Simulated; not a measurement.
MnF₂ (rutile, P4_2/mnm) at seven volumes, plane-wave PAW HSE06, shape and atoms relaxed at each. One row is withheld.

```csv
V (Å³/atom),P (GPa),gap on the k-mesh (eV)
12.061,10.52,4.72
12.459,6.42,4.78
12.857,2.93,4.81
13.254,0.01,4.81
13.652,-2.43,4.80
14.049,?,?
14.447,-6.03,4.75
```

**Question.** Fit the shown pressures and predict the withheld one.

**Answer.** P = (3/2)B₀(x^(7/2) − x^(5/2))[1 + (3/4)(B′ − 4)(x − 1)] with x = (V₀/V)^(2/3). Least squares on the six rows gives V₀ = 13.258 Å³/atom, B₀ = 87.6 GPa, B′ = 5.08. At V = 14.049, x = 0.9621 and P = -4.38 GPa. The run itself gave -4.44 GPa.

**Question.** Do the same for the gap.

**Answer.** A parabola in y = ln(V/V₀) gives E_g = 4.81 + (0.0)y + (-9)y² eV; at y = 0.0580 that is 4.78 eV. The run gave 4.79 eV.

Symmetry was held in the HSE06 relaxation, as lowered by the spin order. The final state is antiferromagnetic, chosen from 5 collinear starts compared on coarse meshes with r²SCAN (ties went to the first, and starts can fall back to one state), not a proven ground state. Other orbital occupations within this spin state were not tried.

Potentials: the later of the program's two PAW sets.
